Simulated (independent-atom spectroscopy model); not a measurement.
## CsCoNiF₆: ion backscattering

Material: CsCoNiF₆, density 4.276 g/cm³ (from a DFT-relaxed cell). Simulated ion backscattering from a thin film (Rutherford cross sections with L'Ecuyer screening, mean atomic weights, no energy loss or resonances); ideal resolution, and atoms about as light as the ion give no peak.

Conditions: 2.3 MeV ⁴He ions, scattering angle 170°.

| energy (keV) | assignment | relative intensity | kinematic factor | cross section (b/sr) |
| --- | --- | --- | --- | --- |
| 984 | F | 14.8 | 0.4278 | 0.0736 |
| 1754 | Ni | 25.9 | 0.7625 | 0.770 |
| 1756 | Co | 24.1 | 0.7634 | 0.716 |
| 2041 | Cs | 100.0 | 0.8873 | 2.98 |

Task: How do the shares of the listed intensity compare with the atomic fractions?

Result: Cs: 60.7 % of the intensity, 11.1 % of the atoms; Ni: 15.7 % of the intensity, 11.1 % of the atoms; Co: 14.6 % of the intensity, 11.1 % of the atoms; F: 9.0 % of the intensity, 66.7 % of the atoms. The Rutherford cross section grows roughly as Z².
